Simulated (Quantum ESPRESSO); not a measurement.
## Electric field gradients in Y2C(NO)2

```xyz
14
Lattice="3.6981 0.0000 0.0000 -1.8491 3.2027 0.0000 0.0000 0.0000 16.3378" Properties=species:S:1:pos:R:3 pbc="T T T"
Y      1.8491     1.0676     6.7194
Y      0.0000     2.1351     9.6184
Y      0.0000     2.1351    14.8883
Y      1.8491     1.0676     1.4495
C      0.0000     0.0000     4.0845
C      0.0000     0.0000    12.2534
N      0.0000     0.0000    11.0267
N      0.0000     0.0000     5.3111
N      0.0000     0.0000     2.8578
N      0.0000     0.0000    13.4800
O      1.8491     1.0676    15.4938
O      0.0000     2.1351     0.8440
O      0.0000     2.1351     7.3249
O      1.8491     1.0676     9.0129
```
The geometry is a computed Materials Project entry, not a measured one. It is Y2C(NO)2 in P6₃/mmc; whether this form has been observed was not checked. Stability against distortions was not tested. Forces on the atoms reach 0.43 eV/Å at this level. The run has no spin polarisation.

Convention: |Vzz| is the largest principal value, η_Q = (Vxx − Vyy)/Vzz, |C_Q| = |eQVzz/h|. Cores are frozen. Against all-electron runs on small test molecules, this scheme's |Vzz| missed by +9 % on C, under 1 % on N, −2 to +6 % on O. Y had no test against all-electron runs.

Quadrupole moments taken as inputs (sizes, barn, from the tables of PySCF and pymatgen): ¹⁴N 0.0204, ¹⁷O 0.0256.

Question: What do the calculations give at each independent site (field gradients by a PBE PAW density (pw.x of a modified build of Quantum ESPRESSO, JTH datasets) with the all-electron reconstruction of Petrilli and co-workers, 25 Ha, k-mesh 7×7×2 through Γ)?…

Answer: 
```tsv
site	site symmetry	Vzz (10²¹ V/m²)	η_Q	∣C_Q∣ (MHz)
Y (atoms 1, 2, 3, 4)	3m	5.67	0.00	–
C (atoms 5, 6)	-6m2	-5.59	0.00	–
N (atoms 7, 8, 9, 10)	3m	0.91	0.00	0.45 (¹⁴N)
O (atoms 11, 12, 13, 14)	3m	-0.54	0.00	0.33 (¹⁷O)
```
